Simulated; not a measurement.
ZnS in space group R3m (No. 160; Pearson symbol hR10), the unnamed program at the PBE level (PAW). The conduction-band minimum lies at Γ, with 1 equivalent valley. Second derivatives d²E/dk² of the lowest band at one valley (eV·Å²), along Cartesian directions:

```
direction  d²E/dk²
---------  -------
[100]        43.20
[010]        43.20
[001]        47.89
[110]        43.20
[101]        45.56
[011]        45.56
```

Find the principal effective masses, the density-of-states mass and the conductivity mass.

Off-diagonal terms follow from H_xy = H[110] − (H_xx + H_yy)/2, and m*/mₑ = 7.620 eV·Å² over each eigenvalue: 0.16, 0.18, 0.18. One valley's DOS mass (m₁m₂m₃)^(1/3) = 0.17, conductivity mass 3/(Σ 1/mᵢ) = 0.17 mₑ.

What effective density of states Nc follows at 300 K for parabolic valleys?

Nc = 2.509e19 × 1 × (0.17)^(3/2) ≈ 1.8e18 cm⁻³.

The first step of the workflow began from a Materials Project structure, measured or hypothetical; the Crystallography Open Database files this formula in space group No. 160, but the cells were not matched. It is not the phase usual at ambient conditions (space group No. 186, 216). Symmetry was held in the PBE relaxation; its stability against distortions is not shown here.

Potentials: the later of the program's two PAW sets.

Edges and masses are those of Kohn–Sham bands, whose gap is no quasiparticle gap.
